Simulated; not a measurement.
**Two-dimensional V2OS2, first-principles data**

V₂OS₂:
```
V2OS2
1.0
    3.86003     0.00000     0.00000
    0.00000     3.86003     0.00000
    0.00000     0.00000    33.00000
O V S
1 2 2
Direct
  0.00000   0.00000   0.50000
  0.00000   0.50000   0.50000
  0.50000   0.00000   0.50000
  0.50000   0.50000   0.54750
  0.50000   0.50000   0.45250
```
The run is spin-polarised; directions of the spins, atom by atom: 0 ↑ ↓ 0 0.
The layer is periodic in x and y and isolated along z.

Method: plane-wave PAW PBE. Lattice and atoms are relaxed at this level; other levels are named.

Structure:

- In-plane lattice = a = 3.860 Å
- Distance between the outermost nuclei = 3.13 Å

Electronic structure:

Electronic character: metallic
Work function: 5.76 eV

Magnetism:

* **Magnetic order**: antiferromagnetic
* **Net moment**: 0.00 μB per atom

Space group P4/mmm (V2Se2O-type). The layer was typed in or built on a layer type; whether it exists free-standing was not checked. Symmetry was held in the PBE relaxation, as lowered by the spin order; its stability against distortions is not shown here. The final state is antiferromagnetic, chosen from 5 collinear starts compared on coarse meshes (ties went to the first, and starts can fall back to one state), not a proven ground state. No Hubbard U is applied. The compound may be a true metal, but semilocal functionals without U, or a wrong spin order, can also close a gap.

Potentials: the later of the program's two PAW sets.
